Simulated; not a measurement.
Values for one crystal, relaxed and computed with r²SCAN (plane waves, PAW); other levels are named.

```yaml
volume_per_atom: 17.49 Å³
electronic_character: metallic (no gap)
Formation energy from the elements (no fitted shifts): -0.58 eV/atom
Density of states at the Fermi level: 0.21 states/eV per atom (mean over ±0.08 eV)
```

Q: Which compound is it?
(A) BRh, NiAs type
(B) NbB2, P6/mmm (Nb on 1a, B on 2d)
(C) BaB2Rh2, I4/mmm (Rh on 4d, Ba on 2a, B on 4e)
(D) B2Ru, Pmmn (B on 4e, Ru on 2a)

A: C, BaB2Rh2, I4/mmm (Rh on 4d, Ba on 2a, B on 4e)

The workflow started from an entry of the Crystallography Open Database (COD). Whether it is the stable phase at ambient conditions was not checked. Symmetry was held in the r²SCAN relaxation; its stability against distortions is not shown here. The run is not spin-polarised. The references are the lowest solids computed at this level, not always the standard phases. Spin–orbit coupling is left out wherever it is not named.

Potentials: the later of the program's two PAW sets.
